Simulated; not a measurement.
Consider the following.

KNbO$_{3}$:
```
KNbO3
1.0
    3.95354     0.00000     0.00000
    0.00000     3.95354     0.00000
    0.00000     0.00000     3.95354
K Nb O
1 1 3
Cartesian
  0.00000   0.00000   0.00000
  1.97677   1.97677   1.97677
  0.00000   1.97677   1.97677
  1.97677   1.97677   0.00000
  1.97677   0.00000   1.97677
```

This is the LDA-relaxed structure.

### Question
All from DFT-LDA with PAW potentials, unless another level is named. Estimate the bulk modulus (Birch–Murnaghan fit).

### Answer
205 GPa.

### Question
Next, the elastic constants (relaxed ions, GPa)?

### Answer
C11 = 453, C12 = 81.3, C44 = 95.7.

### Question
What about the highest zone-centre frequency (without LO–TO term)?

### Answer
510 cm⁻¹.

Space group Pm-3m (cubic perovskite). This is a known high-temperature phase of the composition, computed here at zero pressure and temperature. The LDA relaxation kept the symmetry of its start. At this level the phase is dynamically unstable (imaginary phonons). The run is not spin-polarised.

Potentials: the later of the program's two PAW sets.
